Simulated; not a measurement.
Problem. TlI (CsCl type, Pm-3m) is relaxed with r²SCAN+D4 (plane waves, PAW). What lattice parameters of the conventional cell result?

Solution. a = 4.245 Å.

Problem. Is it a metal or does it have a gap at this level?

Solution. A gap of 2.07 eV, indirect.

The first step of the workflow began from a Materials Project structure, measured or hypothetical; the Crystallography Open Database files this formula in space group No. 221, but the cells were not matched. Whether it is the stable phase at ambient conditions was not checked. The cell was relaxed with r²SCAN+D4 under the symmetry of its start; its stability against distortions is not shown here. Spin–orbit coupling is left out wherever it is not named.

Potentials: the later of the program's two PAW sets.
